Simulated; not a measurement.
KTaO3:
```
KTaO3
1.0
    4.02438     0.00000     0.00000
    0.00000     4.02438     0.00000
    0.00000     0.00000     4.02438
K O Ta
1 3 1
Direct
  0.50000   0.50000   0.50000
  0.50000   0.00000   0.00000
  0.00000   0.50000   0.00000
  0.00000   0.00000   0.50000
  0.00000   0.00000   0.00000
```

Relaxed with PBE.

Give charges and volumes of the independent atoms from Bader basins, DFT-PBE with PAW potentials.



```json
[
 {"atom": "K1", "Bader charge (e)": "+0.82", "Bader volume (Å³)": "15.8"},
 {"atom": "O2", "Bader charge (e)": "-1.24", "Bader volume (Å³)": "13.3"},
 {"atom": "Ta5", "Bader charge (e)": "+2.91", "Bader volume (Å³)": "9.5"}
]
```

Space group Pm-3m (cubic perovskite). The cell was relaxed with PBE under the symmetry of its start. At this level the phase is dynamically unstable (imaginary phonons). The run is not spin-polarised. Spin–orbit coupling is left out wherever it is not named.

Potentials: the later of the program's two PAW sets.
